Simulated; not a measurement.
Each is relaxed and computed with r²SCAN (plane waves, PAW). Which is the only metal?
(A) TiH, P4_2/mmc (Ti on 2c, H on 2e)
(B) LiHS, Ama2 (Li on 4a, S on 4b, H on 4b)
(C) TiO2, Pbca (Ti on 8c, O on 8c, O on 8c)
(D) AlH3, R-3c (Al on 6b, H on 18e)

A, TiH, P4_2/mmc (Ti on 2c, H on 2e). TiH: metal; AlH3: gap 3.01 eV (indirect); TiO2: gap 2.74 eV (direct); LiHS: gap 3.94 eV (direct). Standing as an ambient phase not checked: TiH, P4_2/mmc (Ti on 2c, H on 2e); AlH3, R-3c (Al on 6b, H on 18e); LiHS, Ama2 (Li on 4a, S on 4b, H on 4b). Unstable at this level: LiHS, Ama2 (Li on 4a, S on 4b, H on 4b). All cells were relaxed under the symmetry of their starts (and spin orders); stability against distortions was not tested throughout. Rows with no word on spin ran without spin polarisation.

Potentials: the later of the program's two PAW sets.
